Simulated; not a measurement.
In2O3 (bixbyite, space group No. 206) under volume change, DFT-LDA with PAW potentials, atoms relaxed at each volume in a fixed cubic cell.

```
V (Å³/atom)  E − E(relaxed) (meV/atom)  P (GPa)  gap on the k-mesh (eV)
-----------  -------------------------  -------  ----------------------
11.588                            67.0    20.45                    1.71
11.970                            28.0    12.45                    1.52
12.352                             6.6     5.69                    1.34
12.735                             0.0    -0.01                    1.17
13.117                             6.0    -4.79                    1.01
13.499                            22.3    -8.80                    0.86
13.881                            47.4   -12.13                    0.72
```

Problem. What does a third-order Birch–Murnaghan fit give for V₀, B₀ and B′?

Solution. V₀ = 12.73 Å³/atom, B₀ = 173 GPa, B′ = 4.8.

Problem. How does the gap respond to pressure near equilibrium?

Solution. dE_g/d ln V ≈ -5.5 eV, so dE_g/dP = −(dE_g/d ln V)/B₀ ≈ 32 meV/GPa (for the gap sampled on this mesh).

Space group Ia-3 (bixbyite). Symmetry was held in the LDA relaxation. Spin–orbit coupling is left out wherever it is not named.

Potentials: the later of the program's two PAW sets.
